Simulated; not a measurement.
Data:

Starting cell, CrCuO2 (delafossite type, space group R-3m):

```xyz
4
Lattice="1.5064 0.8697 5.7039 -1.5064 0.8697 5.7039 0.0000 -1.7394 5.7039" Properties=species:S:1:pos:R:3 pbc="T T T"
Cu     0.0000     0.0000     0.0000
Cr     0.0000     0.0000     8.5559
O      0.0000     0.0000     1.8556
O      0.0000     0.0000    15.2562
```

Scan: atom 1 (Cu, nearest neighbour O at 1.856 Å; its periodic images, 3.0 Å or more away, move with it) is displaced along Cartesian z, direction (0.000, 0.000, 1.000) in Cartesian axes, by s. The other atoms stay.

These are PBE (plane waves to 420 eV, PAW, scalar-relativistic) values and carry that method's errors. k mesh 10×10×10 (Γ-centred), Fermi-Dirac smearing 0.05 eV. E stands for the smeared free energy. Left out: 4 of 11 points, with atoms too close for the PAW data. CrCuO2 is run spin-polarised and with no Hubbard U. CrCuO2 was relaxed with its symmetry unable to fall. Relaxed CrCuO2 ends ferromagnetic. The magnetic order is the one the run started from; other orders were not tried. The zero of ΔE is the undisplaced structure.

The scan covers s from -0.336 to 0.336 Å in 7 points.

### Question
Is the energy the same for equal positive and negative displacements?

### Answer
Even: the same for both signs. With its periodic images moving along, the atom's site symmetry in this cell is -3m.

### Question
What is the energy change at s = 0.336 Å?

### Answer
1744 meV/cell.

### Question
What force acts on the atom along the line at s = -0.336 Å?

### Answer
12.9 eV/Å.

### Question
What is the force constant k = d²E/ds² of this move at s = 0?

### Answer
23.7 eV/Å².

(For displaced atoms, the force is minus the slope of the energy, and its curvature is a force constant, which sets phonon frequencies.)
